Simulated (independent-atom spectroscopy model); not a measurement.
Electron backscattering and penetration of CaV₂O₆

Material: CaV₂O₆, density 3.116 g/cm³ (from a DFT-relaxed cell). Simulated by single-scattering Monte Carlo in a thick homogeneous target (6000 tracks per energy, so values carry statistical noise): Dirac partial-wave elastic cross sections of free atoms and continuous slowing down by the Joy-Luo formula, without straggling or secondary electrons. Tracks are followed down to 3 % of the beam energy or 100 eV, whichever is larger.

Beam tilt 70° from the normal.

| beam (keV) | backscatter coefficient | mean exit energy / beam energy | depth holding 99 % of tracks (nm) | median deposition depth (nm) | radius holding 90 % of exits (nm) |
| --- | --- | --- | --- | --- | --- |
| 7 | 0.50 | 0.76 | 410 | 98 | 290 |
| 10 | 0.50 | 0.77 | 740 | 180 | 520 |
| 30 | 0.50 | 0.78 | 4900 | 1200 | 3500 |

Run: 1.2 s of CPU time on 1 thread of Intel(R) Xeon(R) Processor @ 2.60GHz (shared host), peak memory 0.87 GiB.
